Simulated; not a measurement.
According to PBEsol in a plane-wave PAW code, AlB2 in the hexagonal phase (P6/mmm; Al on 1a, B on 2d) relaxes to a = 2.998 Å, c = 3.263 Å. Its formation energy from the elements is -0.068 eV/atom, with no fitted shifts.

Electronic character: metallic (no gap).

The bulk modulus is 183 GPa. The relaxed-ion elastic constants in GPa are C11 = 572, C12 = 97.9, C13 = 6.2, C33 = 396, C44 = 45.3. The elastic constants imply a Debye temperature near 1010 K. The highest mode at Γ lies at 982 cm⁻¹.

The cell was relaxed with PBEsol under the symmetry of its start. As this level gives no gap, shear constants depend on the k-mesh and smearing (Fermi–Dirac, 0.1 eV here). As this level gives no gap, phonon frequencies hold no LO–TO term and depend on the k-mesh and smearing (Fermi–Dirac, 0.1 eV here). The references are the lowest solids computed at this level, not always the standard phases.

Potentials: the earlier of the program's two PAW sets. The files were generated under PBE; for other functionals the program regenerates the frozen cores, and for LDA and PBEsol the local potential too.
